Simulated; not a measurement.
HfO2:
Space group P2₁/c (No. 14); a = 5.0965 Å, b = 5.1780 Å, c = 5.2709 Å, α = 90.00°, β = 99.62°, γ = 90.00°

```tsv
atom	site	symmetry	x	y	z
Hf	4e	1	0.2771	0.0430	0.2082
O	4e	1	0.5529	0.2582	0.0200
O	4e	1	0.0713	0.3374	0.3408
```

Relaxed at zero pressure with PBEsol (plane waves, PAW).

Q: The volume is lowered by 3 % and shape and atoms relax at that volume. What pressure results, and how do the axes share the change?

A: 5.2 GPa; a -1.3 %, b -0.1 %, c -1.8 %; the energy rises by 6 meV/atom.

Q: The gap sampled on the k-mesh is 3.97 eV before. And after?

A: 4.14 eV.

Q: Give the new structure.

A: 
Space group P2₁/c (No. 14); a = 5.030 Å, b = 5.174 Å, c = 5.175 Å, α = 90.00°, β = 98.99°, γ = 90.00°

| atom | site | symmetry | x | y | z |
|---|---|---|---|---|---|
| Hf | 4e | 1 | 0.2778 | 0.0417 | 0.2088 |
| O | 4e | 1 | 0.5558 | 0.2602 | 0.0159 |
| O | 4e | 1 | 0.0805 | 0.3547 | 0.3258 |

The phase is kept; no other phase was compared at this pressure.

Space group P2_1/c. Symmetry was held in the PBEsol relaxation. The run is not spin-polarised. Spin–orbit coupling is left out wherever it is not named.

Potentials: the earlier of the program's two PAW sets. The files were generated under PBE; for other functionals the program regenerates the frozen cores, and for LDA and PBEsol the local potential too.
